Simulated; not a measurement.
Method: PBE, scalar-relativistic; no spin polarisation; PAW, 600 eV, Γ-centred 8×8×8 mesh, 0.05 eV Gaussian smearing. The datasets are the program's generated set soft_2.

The calculation on XSi, where X is one element, gave:

| Property | Result |
| --- | --- |
| Space group | Cmcm (No. 63) |
| Conventional cell | a = 5.175 Å, b = 12.508 Å, c = 4.206 Å, α = 90.00°, β = 90.00°, γ = 90.00° |
| Volume | 34.03 Å³/atom |
| Band gap | zero (metallic) |
| Density of states at the Fermi level | 0.29 states/(eV·atom) |
| Bader charges | X 1.03; Si -1.03 e |
| Formation energy from the elements (0 K, uncorrected) | -0.27 eV/atom |
| Bulk modulus (Birch–Murnaghan) | 27 GPa |

Sites: X on 4c, Si on 4c.

Problem. Which element is X?
A. Ac
B. Th
C. Ra
D. Fr

Solution. C. X is Ra, so the compound is RaSi.

The start was a prototype's sites filled with these elements, not a measured cell.

The equation of state has an unusual shape (B0′ outside 2.8 to 7.5), so B0 is less sure. These numbers lack spin–orbit coupling.

Wall time of the runs with 4 atoms in the input, where recorded: PBE fixed-volume relaxation (7 runs), 73 s to 3.5 min each; PBE single point, 2.4 min. They ran on 2 threads (processor not recorded). Each time covers all that its run computed. The program was a development build.
